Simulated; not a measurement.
**Calculated with an electronic-structure code: Cs$_{2}$NaBiBr$_{6}$, relaxation**

The input file (plane waves):

```yaml
crystal:
  lattice:
    - [0.0, 5.626878, 5.626878]
    - [5.626878, 0.0, 5.626878]
    - [5.626878, 5.626878, 0.0]
  atoms:
    - { symbol: Na, position: [0.0, 0.0, 0.0] }
    - { symbol: Bi, position: [0.5, 0.5, 0.5] }
    - { symbol: Cs, position: [0.25, 0.25, 0.25] }
    - { symbol: Cs, position: [0.75, 0.75, 0.75] }
    - { symbol: Br, position: [0.7477, 0.2523, 0.2523] }
    - { symbol: Br, position: [0.2523, 0.7477, 0.2523] }
    - { symbol: Br, position: [0.2523, 0.7477, 0.7477] }
    - { symbol: Br, position: [0.7477, 0.2523, 0.7477] }
    - { symbol: Br, position: [0.2523, 0.2523, 0.7477] }
    - { symbol: Br, position: [0.7477, 0.7477, 0.2523] }
  symmetry: { tolerance: 0.0003 }
kpoints:
  mp_grid: { grid: [4, 4, 4], shift: [0, 0, 0] }
magnetization:
  spin_polarized: false
scf:
  occupations: { method: fermi_dirac }
  lower_state_search: "off"
hamiltonian:
  pseudopotentials: { kind: paw }
  xc: r2scan
basis:
  ecutwfc: 500
  fft_grid_basis: typed
relax:
  max_steps: 40
  f_tol: 0.03
output:
  forces: true
  stress: true
  eigenvalues: true
  bader: true
  populations: true
  elf: true
  write_potential: true
  volumetric_format: npy
  dos:
    e_range: [-12, 8]
    de: 0.05
    projected: { site_lists: { Bi: [Bi], Br: [Br], Cs: [Cs], Na: [Na] } }
  write_density: true
checkpoint:
  read: saved_state
```

Run with:

```bash
dft run input.yaml --threads 2 --pin off --max-ram 3584MiB --backend cpu --events-out ev --progress --plain --runs-dir out
```

Origin of the cell: a known structure type with other elements, at an estimated volume, so it need not be a known compound.

The smearing width isn't typed, so it takes its default of 0.1 eV.

The saved state is a converged single point of the same cell.

Steps:

```
step  ΔF (meV/atom)  max force component (eV/Å)  SCF iterations  step was
   1            0.0                       0.363               5  accepted
   2           -3.1                       0.142               4  accepted
   3           -3.7                       0.004               4  accepted
   4           -3.7                       0.004               2  accepted
```

Step 1, with forces in eV/Å:

```xyz
10
Lattice="0.000 5.627 5.627 5.627 0.000 5.627 5.627 5.627 0.000" Properties=species:S:1:pos:R:3:forces:R:3 pbc="T T T" step=1
Na    0.000    0.000    0.000    0.000    0.000    0.000
Bi    5.627    5.627    5.627    0.000    0.000    0.000
Cs    2.813    2.813    2.813    0.000    0.000    0.000
Cs    8.440    8.440    8.440    0.000    0.000    0.000
Br    2.839    5.627    5.627   -0.363    0.000    0.000
Br    5.627    2.839    5.627    0.000   -0.363    0.000
Br    8.414    5.627    5.627    0.363    0.000    0.000
Br    5.627    8.414    5.627    0.000    0.363    0.000
Br    5.627    5.627    2.839    0.000    0.000   -0.363
Br    5.627    5.627    8.414    0.000    0.000    0.363
```

Step 2, with forces in eV/Å:

```xyz
10
Lattice="0.000 5.627 5.627 5.627 0.000 5.627 5.627 5.627 0.000" Properties=species:S:1:pos:R:3:forces:R:3 pbc="T T T" step=2
Na    0.000    0.000    0.000    0.000    0.000    0.000
Bi    5.627    5.627    5.627    0.000    0.000    0.000
Cs    2.813    2.813    2.813    0.000    0.000    0.000
Cs    8.440    8.440    8.440    0.000    0.000    0.000
Br    2.791    5.627    5.627    0.142    0.000    0.000
Br    5.627    2.791    5.627    0.000    0.142    0.000
Br    8.463    5.627    5.627   -0.142    0.000    0.000
Br    5.627    8.463    5.627    0.000   -0.142    0.000
Br    5.627    5.627    2.791    0.000    0.000    0.142
Br    5.627    5.627    8.463    0.000    0.000   -0.142
```

Step 4, with forces in eV/Å:

```xyz
10
Lattice="0.000 5.627 5.627 5.627 0.000 5.627 5.627 5.627 0.000" Properties=species:S:1:pos:R:3:forces:R:3 pbc="T T T" step=4
Na    0.000    0.000    0.000    0.000    0.000    0.000
Bi    5.627    5.627    5.627    0.000    0.000    0.000
Cs    2.813    2.813    2.813    0.000    0.000    0.000
Cs    8.440    8.440    8.440    0.000    0.000    0.000
Br    2.804    5.627    5.627    0.004    0.000    0.000
Br    5.627    2.804    5.627    0.000    0.004    0.000
Br    8.449    5.627    5.627   -0.004    0.000    0.000
Br    5.627    8.449    5.627    0.000   -0.004    0.000
Br    5.627    5.627    2.804    0.000    0.000    0.004
Br    5.627    5.627    8.449    0.000    0.000   -0.004
```

```yaml
Free_energy_lowered_by: 3.7 meV/atom
Final_pressure: 1.13 GPa
Relaxation_steps_listed: 4
```

Caveats: no spin-orbit coupling, though heavy elements are present; the SCF threshold is looser than advised for a stress; the relaxation held the start's symmetry, so the end may be a saddle point.

It ran for 79 s of wall time on 2 CPU thread(s) of a shared host, from a saved density.
